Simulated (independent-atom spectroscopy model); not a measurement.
# Ion backscattering of LaS₂

Material: LaS₂, density 4.835 g/cm³ (from a DFT-relaxed cell). Simulated ion backscattering from a thin film (Rutherford cross sections with L'Ecuyer screening, mean atomic weights, no energy loss or resonances); ideal resolution, and atoms about as light as the ion give no peak.

Input settings:

```yaml
task: "rbs"
elements: ["La", "S"]
counts: [1, 2]
density: 4.835   # g/cm^3
ion: "He"
ion_energy: 1.5   # MeV
scattering_angle: 165   # deg
```

Conditions: 1.5 MeV ⁴He ions, scattering angle 165°.

```
energy (keV)  assignment  relative intensity  kinematic factor  cross section (b/sr)
         916           S                15.5            0.6105                 0.590
        1339          La               100.0            0.8929                  7.62
```

Question: How do the shares of the listed intensity compare with the atomic fractions?

Answer: La: 86.6 % of the intensity, 33.3 % of the atoms; S: 13.4 % of the intensity, 66.7 % of the atoms. The Rutherford cross section grows roughly as Z².
